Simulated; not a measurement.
Given:

Starting cell, As (A7 type, space group R-3m):

```
As
1.0
    1.87270     1.08120     3.25149
   -1.87270     1.08120     3.25149
    0.00000    -2.16240     3.25149
As
2
Cartesian
  0.00000   0.00000   2.27026
  0.00000   0.00000   7.48420
```

In each cell atom 2 (As, nearest neighbour As at 2.517 Å; its periodic images, 3.7 Å or more away, move with it) moves by s·(0.000, 0.000, 1.000) (along Cartesian z), the rest being held.

Method: PBEsol-D3(BJ) (plane waves to 420 eV, PAW, scalar-relativistic). k mesh 12×12×12 (Γ-centred), Fermi-Dirac smearing 0.05 eV. Energies are smeared free energies. With partly filled bands, energies and forces of such displacements shift with the k mesh and the smearing. As was relaxed with its symmetry unable to fall. ΔE is measured from the undisplaced structure.

The scan covers s from -0.250 to 0.250 Å in 11 points.

**Question.** Is the energy the same for displacements of ±0.250 Å, and if not, which side lies higher?

**Answer.** Not even: the positive side lies higher at ±0.250 Å. With its periodic images moving along, the atom's site symmetry in this cell is 3m.

**Question.** What force acts on the atom along the line at s = -0.250 Å?

**Answer.** 0.507 eV/Å.

**Question.** With two atoms in the cell this is the zone-centre optical mode. What wavenumber follows?

**Answer.** 230 cm⁻¹.

(A displaced cell: forces are minus the slopes of the energy, force constants its curvatures, and phonons follow from these.)
